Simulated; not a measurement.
Input file for the program:

Input:
```yaml
crystal:
  lattice:
    - [-2.1809986622, 2.1809986622, 4.2899191218]
    - [2.1809986622, -2.1809986622, 4.2899191218]
    - [2.1809986622, 2.1809986622, -4.2899191218]
  atoms:
    - { symbol: Nb, position: [0.0, 0.5, 0.5] }
    - { symbol: Nb, position: [0.5, 0.0, 0.5] }
    - { symbol: Nb, position: [0.7469281361, 0.7469281361, 0.0] }
    - { symbol: Nb, position: [0.2530718639, 0.2530718639, 0.0] }
    - { symbol: N, position: [0.25, 0.75, 0.5] }
    - { symbol: N, position: [0.75, 0.25, 0.5] }
    - { symbol: N, position: [0.0, 0.0, 0.0] }
kpoints:
  mp_grid: { grid: [13, 13, 13] }
  band_path:
    path:
      - [[0.0, 0.0, 0.0], [0.0, 0.0, 0.5], [0.25, 0.25, 0.25], [0.0, 0.5, 0.0], [0.0, 0.0, 0.0], [0.5, 0.5, -0.5], [0.314617864, 0.685382136, -0.314617864]]  # Γ-X-P-N-Γ-M-S
      - [[-0.314617864, 0.314617864, 0.314617864], [0.0, 0.0, 0.0]]  # S_0-Γ
      - [[0.0, 0.0, 0.5], [-0.1292357281, 0.1292357281, 0.5]]  # X-R
      - [[0.5, 0.5, -0.1292357281], [0.5, 0.5, -0.5]]  # G-M
    npoints: 12
basis: { xc_grid: 2 }
hamiltonian:
  xc: pbesol
  pseudopotentials: { kind: paw }
scf:
  n_extra_bands: 14
  convergence: { dr2_threshold: 0.0000000001 }
  occupations: { method: gaussian, width: 0.05 }
checkpoint: { write: metal.run }
output:
  forces: true
  stress: true
  eigenvalues: true
  cutoff_correction: 700 eV
  dos:
    e_range: [-15.0, 12.0]
    de: 0.05
    nscf_kmesh: { grid: [20, 20, 20] }
    projected: { site_lists: { cell: [N, Nb] } }
```

Output (shortened):

```
Pseudopotential: Nb, paw, valence charge 13
Pseudopotential: N, paw, valence charge 5
Functional definition: PBEsol
Crystal: 7 atoms, lattice volume = 81.624 Å³
Basis set: ecut = 420 eV, 1599 PW (Γ), exchange–correlation on 72×72×72 points (8 copies of the dense FFT grid, shifted against one another)
Bands: 48, of which v1, the nominal top of the filled ones, is band 34 counted from 1 (33 counted from 0)
Symmetry: 16 space group operations
Space group: I4/mmm (ITA 139), of the structure as read, at distance tolerance 4.3e-5 Å
k-points: 196 of 2197
SCF iter   1: F=—  HF=-19125.448183 eV  |F-HF|=—  |Δ(HF+E_count)|=         —  Δρ=1.25e-2  dr2=1.30e-1  ethr=1.77e-3  ⟨swp⟩=5.6  Hψ=36900  notcnv=0  defer=285
preconditioner: auto → Kerker (q_TF=auto, 2.640 Å⁻¹)
SCF iter   2: F=—  HF=-19125.428092 eV  |F-HF|=—  |Δ(HF+E_count)|=   2.01e-2  Δρ=6.19e-3  dr2=3.51e-2  ethr=1.94e-4  ⟨swp⟩=1.4  Hψ=11172  notcnv=0  defer=551
SCF iter   3: F=—  HF=-19125.421317 eV  |F-HF|=—  |Δ(HF+E_count)|=   6.78e-3  Δρ=9.86e-4  dr2=1.08e-3  ethr=5.24e-5  ⟨swp⟩=2.0  Hψ=11213  notcnv=0  defer=551
SCF iter   4: F=—  HF=-19125.421089 eV  |F-HF|=—  |Δ(HF+E_count)|=   2.28e-4  Δρ=1.85e-4  dr2=2.04e-5  ethr=1.60e-6  ⟨swp⟩=2.0  Hψ=10250  notcnv=0  defer=551
SCF iter   5: F=—  HF=-19125.421068 eV  |F-HF|=—  |Δ(HF+E_count)|=   2.08e-5  Δρ=3.19e-5  dr2=1.10e-6  ethr=3.05e-8  ⟨swp⟩=2.0  Hψ=10998  notcnv=0  defer=551
SCF iter   6: F=—  HF=-19125.421068 eV  |F-HF|=—  |Δ(HF+E_count)|=   6.96e-8  Δρ=7.07e-6  dr2=1.03e-7  ethr=1.64e-9  ⟨swp⟩=2.0  Hψ=10810  notcnv=0  defer=634
SCF iter   7: F=—  HF=-19125.421068 eV  |F-HF|=—  |Δ(HF+E_count)|=   2.46e-8  Δρ=1.86e-6  dr2=7.11e-9  ethr=1.53e-10  ⟨swp⟩=2.2  Hψ=9823  notcnv=0  defer=634
SCF iter   8: F=—  HF=-19125.421068 eV  |F-HF|=—  |Δ(HF+E_count)|=   1.65e-9  Δρ=3.82e-7  dr2=1.29e-10  ethr=1.06e-11  ⟨swp⟩=2.0  Hψ=10055  notcnv=0  defer=634
SCF iter   9: F=-19125.421068 eV  HF=-19125.421068 eV  |F-HF|=3.64e-12  |Δ(HF+E_count)|=  1.82e-11  Δρ=8.38e-8  dr2=5.67e-12  ethr=1.00e-12  ⟨swp⟩=8.9  Hψ=35836  notcnv=0
SCF 1 converged in 9 iterations: F = -19125.421068 eV  dr2 = 5.67e-12
NSCF: frozen V_eff on 112 k-points
NSCF: frozen V_eff on 641 k-points
SCF converged after 9 iterations
Free energy (F): -19125.421068 eV
Harris-Foulkes:  -19125.421068 eV  (|F-HF|=3.64e-12)
Internal energy: -19125.418087 eV  (E = F + TS)
E sigma→0 (E₀):  -19125.419577 eV
Entropy (-TS):   -0.002981 eV (-0.426 meV/atom)
Estimated correction to a cutoff of 700 eV: -0.016638 eV
Fermi energy:    19.562924 eV
--- Per-component energies (eV) ---
  E_band       = -114.560223
  E_kinetic    = 1981.405796
  E_local      = -2964.636230  (includes V_loc(G=0)·N_el)
  E_nonlocal   = 616.885270
  E_hartree    = 913.614474
  E_xc         = -882.115101
  E_vxc        = -1085.676833  (∫ρ·V_xc dr)
  E_paw        = -12436.559374  (= ΣΔE_a)
  E_vpaw       = -489.767455  (= ΣTr[D̂ρ^β])
  E_aug_tail   = 0.000305  (compensation charges beyond the density's cutoff)
  E_ewald      = -6354.852361
  E_core_change = 0.839132  (= ΣΔE_core)
  E_smearing   = -0.002981  (= −TS)
  E_closure    = 0.000000  (closes the sum)
  Σ components = -19125.421068   (vs F -19125.421068, Δ=0.00e0)
  [band-id]    e_kinetic+e_local+e_nonlocal+2·e_hartree+e_vxc+e_vpaw+e_augmentation_tail = -114.560197   (vs E_band -114.560223, Δ=2.59e-5)
--- Forces (eV/Å), atoms counted from 1 ---
  atom   1  Nb     0.00000000     0.00000000     0.00000000
  atom   2  Nb     0.00000000     0.00000000     0.00000000
  atom   3  Nb     0.00000000     0.00000000     0.00012653
  atom   4  Nb     0.00000000     0.00000000    -0.00012653
  atom   5  N      0.00000000     0.00000000     0.00000000
  atom   6  N      0.00000000     0.00000000     0.00000000
  atom   7  N      0.00000000     0.00000000     0.00000000
  max |Σ_I F_I| component: 4.34e-19 eV/Å
--- Stress (GPa, compression-positive) ---
        0.028636       0.000000       0.000000
        0.000000       0.028636       0.000000
        0.000000       0.000000       0.022782
  P = ⅓ Tr σ = 0.0267 GPa (0.267 kbar)
--- Band table (eV; the first three rows and the last of 196) ---
  k-point 0: bands = ["-36.1604", "-36.0369", "-35.5981", "-35.5250", "-12.6318", "-12.6318", "-12.5944", "-12.2208", "-12.2208", "-12.1169", "-12.0210", "-12.0210", "-11.9690", "-11.6009", "-11.3138", "-11.3138", "2.4319", "3.2046", "3.6617", "13.1316", …
  k-point 1: bands = ["-36.1563", "-36.0398", "-35.5966", "-35.5277", "-12.6650", "-12.6014", "-12.5773", "-12.2640", "-12.2107", "-12.1828", "-11.9981", "-11.9642", "-11.9452", "-11.6122", "-11.3420", "-11.3098", "2.5179", "3.2749", "3.7267", "13.0043", …
  k-point 2: bands = ["-36.1450", "-36.0478", "-35.5924", "-35.5351", "-12.7468", "-12.5343", "-12.5096", "-12.3680", "-12.2921", "-12.1843", "-11.9337", "-11.9018", "-11.8893", "-11.6457", "-11.4121", "-11.2974", "2.7602", "3.4735", "3.9118", "12.6790", …
  k-point 195: bands = ["-36.1379", "-36.0389", "-35.6187", "-35.5271", "-12.7422", "-12.7412", "-12.2428", "-12.2237", "-12.1572", "-12.0845", "-12.0139", "-11.9365", "-11.9351", "-11.9077", "-11.3423", "-11.3385", "2.8889", "3.1936", "3.3975", "12.4815", …
```

Cost: around 2.5 core-minutes (rough) on shared cores.

The first step of the workflow began from a Materials Project structure, measured or hypothetical; the Crystallography Open Database copy checked does not list it. Its standing as an ambient phase is unchecked. The PBEsol relaxation kept the symmetry of its start; of distortions, only those at the zone centre were tested. No spin polarisation was allowed. With an odd number of electrons in the cell and no spin polarisation, the count alone makes it a metal. Spin–orbit coupling is left out wherever it is not named.

Potentials: the later of the program's two PAW sets.

The program is a plane-wave DFT code.
